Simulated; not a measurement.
The cell whose phonons are given is a generated cell of TaAs: the first start was made by placing the elements on the sites of a structure type, and the end was not matched to a known phase here, so it may be hypothetical. Known forms of TaAs include space group No. 109.

Phonons of a relaxed structure of TaAs by density-functional perturbation theory (low response-accuracy setting, no LO–TO term) at Γ and zone-boundary points with q components 0 or ½ of the primitive reciprocal vectors. Calculation: r2SCAN (plane waves to 500 eV, PAW, scalar-relativistic). Γ-centred k-mesh 16×16×16, Fermi–Dirac smearing 0.05 eV. The values are rounded to 5 cm⁻¹; in metals and narrow-gap cells they move by 10 % and more with mesh and smearing.

```yaml
crystal:
  lattice:
    - [3.19872, 0.00000, 0.00000]
    - [0.00000, 3.19872, 0.00000]
    - [0.00000, 0.00000, 3.19872]
  atoms:
    - { symbol: Ta, position: [0.00000, 0.00000, 0.00000] }
    - { symbol: As, position: [0.50000, 0.50000, 0.50000] }
```

Space group Pm-3m (No. 221), CsCl type.

Q: Are there soft modes? Where, and how strong?

A: No instability shows at these points (nothing beyond 15i cm⁻¹, the threshold used here). Other wavevectors were not sampled, so this does not prove stability.

Q: Give the phonon wavenumbers.

A: 
```csv
q,wavenumbers (cm⁻¹; i marks imaginary)
Γ,"0 (×3), 155 (×3)"
"X (½, 0, 0)","95 (×2), 140, 155 (×2), 210"
"M (½, ½, 0)","95 (×2), 115, 125, 175 (×2)"
"R (½, ½, ½)","75 (×3), 210 (×3)"
```

No spin polarisation in the result.
